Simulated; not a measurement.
Input file for the program:

Input:
```yaml
crystal:
  lattice:
    - [6.471537099, 0.0, 0.0]
    - [-3.2357685495, 5.6045155293, 0.0]
    - [0.0, 0.0, 10.3938072706]
  atoms:
    - { symbol: Sr, position: [0.3333333333, 0.6666666667, 0.9394685879] }
    - { symbol: Sr, position: [0.6666666667, 0.3333333333, 0.0605314121] }
    - { symbol: Sr, position: [0.6666666667, 0.3333333333, 0.4394685879] }
    - { symbol: Sr, position: [0.3333333333, 0.6666666667, 0.5605314121] }
    - { symbol: Mg, position: [0.8339185743, 0.1660814257, 0.75] }
    - { symbol: Mg, position: [0.1660814257, 0.8339185743, 0.25] }
    - { symbol: Mg, position: [0.6678371487, 0.8339185743, 0.25] }
    - { symbol: Mg, position: [0.3321628513, 0.1660814257, 0.75] }
    - { symbol: Mg, position: [0.8339185743, 0.6678371487, 0.75] }
    - { symbol: Mg, position: [0.1660814257, 0.3321628513, 0.25] }
    - { symbol: Mg, position: [0.0, 0.0, 0.5] }
    - { symbol: Mg, position: [0.0, 0.0, 0.0] }
kpoints:
  mp_grid: { grid: [8, 8, 4] }
  band_path:
    path:
      - [[0.0, 0.0, 0.0], [0.5, 0.0, 0.0], [0.3333333333, 0.3333333333, 0.0], [0.0, 0.0, 0.0], [0.0, 0.0, 0.5], [0.5, 0.0, 0.5], [0.3333333333, 0.3333333333, 0.5], [0.0, 0.0, 0.5]]  # Γ-M-K-Γ-A-L-H-A
      - [[0.5, 0.0, 0.5], [0.5, 0.0, 0.0]]  # L-M
      - [[0.3333333333, 0.3333333333, 0.5], [0.3333333333, 0.3333333333, 0.0]]  # H-K
    npoints: 12
hamiltonian:
  xc: r2scan
  pseudopotentials: { kind: paw }
scf:
  n_extra_bands: 24
  convergence: { dr2_threshold: 0.0000000001 }
  occupations: { method: gaussian, width: 0.1 }
checkpoint: { write: metal.run }
output:
  forces: true
  stress: true
  eigenvalues: true
  cutoff_correction: 700 eV
  dos:
    e_range: [-15.0, 12.0]
    de: 0.05
    nscf_kmesh: { grid: [11, 11, 6] }
    projected: { site_lists: { cell: [Mg, Sr] } }
```

Output (shortened):

```
Pseudopotential: Sr, paw, valence charge 10
Pseudopotential: Mg, paw, valence charge 10
Functional definition: r2SCAN
Crystal: 12 atoms, lattice volume = 376.982 Å³
Basis set: ecut = 500 eV, 9547 PW (Γ), exchange–correlation on 192×192×320 points (64 copies of the dense FFT grid, shifted against one another)
Bands: 84, of which v1, the nominal top of the filled ones, is band 60 counted from 1 (59 counted from 0)
Symmetry: 24 space group operations
Space group: P63/mmc (ITA 194), of the structure as read, at distance tolerance 7.2e-5 Å
k-points: 30 of 256
SCF iter   1: F=—  HF=-29632.934010 eV  |F-HF|=—  |Δ(HF+E_count)|=         —  Δρ=5.33e-3  dr2=7.19e-2  dr2_τ=1.66e-2  ethr=1.77e-3  ⟨swp⟩=10.0  Hψ=13581  notcnv=0  defer=88
preconditioner: auto → Kerker (q_TF=auto, 2.254 Å⁻¹)
SCF iter   2: F=—  HF=-29633.094600 eV  |F-HF|=—  |Δ(HF+E_count)|=   1.61e-1  Δρ=2.56e-3  dr2=2.73e-2  dr2_τ=5.94e-4  ethr=5.99e-5  ⟨swp⟩=2.0  Hψ=4954  notcnv=0  defer=476
SCF iter   3: F=—  HF=-29633.093239 eV  |F-HF|=—  |Δ(HF+E_count)|=   1.36e-3  Δρ=6.45e-4  dr2=4.46e-3  dr2_τ=1.30e-4  ethr=2.28e-5  ⟨swp⟩=2.0  Hψ=3563  notcnv=0  defer=476
SCF iter   4: F=—  HF=-29633.093128 eV  |F-HF|=—  |Δ(HF+E_count)|=   1.11e-4  Δρ=1.37e-4  dr2=1.12e-4  dr2_τ=2.04e-5  ethr=3.72e-6  ⟨swp⟩=2.2  Hψ=2659  notcnv=0  defer=476
SCF iter   5: F=—  HF=-29633.093189 eV  |F-HF|=—  |Δ(HF+E_count)|=   6.08e-5  Δρ=5.69e-5  dr2=2.05e-5  dr2_τ=4.29e-7  ethr=9.34e-8  ⟨swp⟩=2.2  Hψ=3776  notcnv=0  defer=476
SCF iter   6: F=—  HF=-29633.093190 eV  |F-HF|=—  |Δ(HF+E_count)|=   1.21e-6  Δρ=1.72e-5  dr2=1.52e-6  dr2_τ=7.23e-8  ethr=1.71e-8  ⟨swp⟩=2.0  Hψ=3556  notcnv=0  defer=476
SCF iter   7: F=—  HF=-29633.093217 eV  |F-HF|=—  |Δ(HF+E_count)|=   2.65e-5  Δρ=4.20e-6  dr2=8.38e-8  dr2_τ=3.24e-9  ethr=1.27e-9  ⟨swp⟩=2.0  Hψ=3697  notcnv=0  defer=476
SCF iter   8: F=—  HF=-29633.093217 eV  |F-HF|=—  |Δ(HF+E_count)|=   2.20e-8  Δρ=1.61e-6  dr2=1.29e-8  dr2_τ=5.04e-10  ethr=6.98e-11  ⟨swp⟩=2.0  Hψ=3684  notcnv=0  defer=476
SCF iter  10: F=-29633.093217 eV  HF=-29633.093217 eV  |F-HF|=7.28e-12  |Δ(HF+E_count)|=  5.17e-10  Δρ=1.01e-7  dr2=9.12e-11  dr2_τ=4.42e-12  ethr=1.00e-12  ⟨swp⟩=12.9  Hψ=15790  notcnv=0
SCF 1 converged in 10 iterations: F = -29633.093217 eV  dr2 = 9.12e-11
NSCF: frozen V_eff on 111 k-points
NSCF: frozen V_eff on 64 k-points
SCF converged after 10 iterations
Free energy (F): -29633.093217 eV
Harris-Foulkes:  -29633.093217 eV  (|F-HF|=7.28e-12)
Internal energy: -29633.061864 eV  (E = F + TS)
E sigma→0 (E₀):  -29633.077541 eV
Entropy (-TS):   -0.031352 eV (-2.613 meV/atom)
Estimated correction to a cutoff of 700 eV: -0.017517 eV
Fermi energy:    5.635653 eV
--- Per-component energies (eV) ---
  E_band       = -3491.761242
  E_kinetic    = 1566.903594
  E_local      = -16562.250563  (includes V_loc(G=0)·N_el)
  E_nonlocal   = 1574.185595
  E_hartree    = 5696.235206
  E_xc         = -857.428848
  E_vxc        = -1005.329651  (∫ρ·V_xc dr)
  E_paw        = -13233.446230  (= ΣΔE_a)
  E_vpaw       = -514.664028  (= ΣTr[D̂ρ^β])
  E_aug_tail   = -0.000014  (compensation charges beyond the density's cutoff)
  E_vtau       = 56.923324  (kinetic-family band-sum trace: ∫τ·v_τ [+ j·A + Jᵃ·Aᵃ] dr)
  E_ewald      = -7816.466794
  E_core_change = -0.793811  (= ΣΔE_core)
  E_smearing   = -0.031352  (= −TS)
  E_closure    = 0.000000  (closes the sum)
  Σ components = -29633.093217   (vs F -29633.093217, Δ=0.00e0)
  [band-id]    e_kinetic+e_local+e_nonlocal+2·e_hartree+e_vxc+e_vpaw+e_augmentation_tail+e_vtau = -3491.761330   (vs E_band -3491.761242, Δ=-8.84e-5)
--- Forces (eV/Å), atoms counted from 1 ---
  atom   1  Sr     0.00000000     0.00000000     0.00475445
  atom   2  Sr     0.00000000     0.00000000    -0.00475445
  atom   3  Sr     0.00000000     0.00000000     0.00475445
  atom   4  Sr     0.00000000     0.00000000    -0.00475445
  atom   5  Mg     0.00439177    -0.00253559     0.00000000
  atom   6  Mg    -0.00439177     0.00253559     0.00000000
  atom   7  Mg     0.00439177     0.00253559     0.00000000
  atom   8  Mg    -0.00439177    -0.00253559     0.00000000
  atom   9  Mg     0.00000000     0.00507118     0.00000000
  atom  10  Mg     0.00000000    -0.00507118     0.00000000
  atom  11  Mg     0.00000000     0.00000000     0.00000000
  atom  12  Mg     0.00000000     0.00000000     0.00000000
  max |Σ_I F_I| component: 2.43e-17 eV/Å
--- Stress (GPa, compression-positive) ---
       -0.029069       0.000000       0.000000
        0.000000      -0.029069       0.000000
        0.000000       0.000000       0.083631
  P = ⅓ Tr σ = 0.0085 GPa (0.085 kbar)
--- Band table (eV; the first three rows and the last of 30) ---
  k-point 0: bands = ["-73.1944", "-73.1944", "-73.1932", "-73.1932", "-73.1932", "-73.1932", "-73.0869", "-73.0869", "-38.3029", "-38.3024", "-38.2946", "-38.2946", "-38.2946", "-38.2946", "-38.2930", "-38.2923", "-38.2905", "-38.2905", "-38.2902", …
  k-point 1: bands = ["-73.1944", "-73.1944", "-73.1932", "-73.1932", "-73.1932", "-73.1932", "-73.0869", "-73.0869", "-38.3028", "-38.3025", "-38.2946", "-38.2946", "-38.2946", "-38.2946", "-38.2929", "-38.2924", "-38.2905", "-38.2905", "-38.2903", …
  k-point 2: bands = ["-73.1944", "-73.1944", "-73.1932", "-73.1932", "-73.1932", "-73.1932", "-73.0869", "-73.0869", "-38.3026", "-38.3026", "-38.2946", "-38.2946", "-38.2946", "-38.2946", "-38.2927", "-38.2927", "-38.2904", "-38.2904", "-38.2904", …
  k-point 29: bands = ["-73.1939", "-73.1939", "-73.1937", "-73.1937", "-73.1932", "-73.1932", "-73.0869", "-73.0869", "-38.2961", "-38.2961", "-38.2936", "-38.2936", "-38.2917", "-38.2917", "-38.2917", "-38.2917", "-38.2913", "-38.2913", "-38.2904", …
```

Cost: around 9 core-minutes (rough) on shared cores.

Space group P6_3/mmc. The first step of the workflow began from a Materials Project structure, measured or hypothetical; the Crystallography Open Database files this formula in space group No. 194, but the cells were not matched. Whether it is the stable phase at ambient conditions was not checked. The cell was relaxed with r²SCAN under the symmetry of its start; whether a distortion lowers the energy is not shown. Scalar-relativistic: spin–orbit coupling is off unless named, which matters more the heavier the elements.

Potentials: the later of the program's two PAW sets.

The program is a plane-wave DFT code.
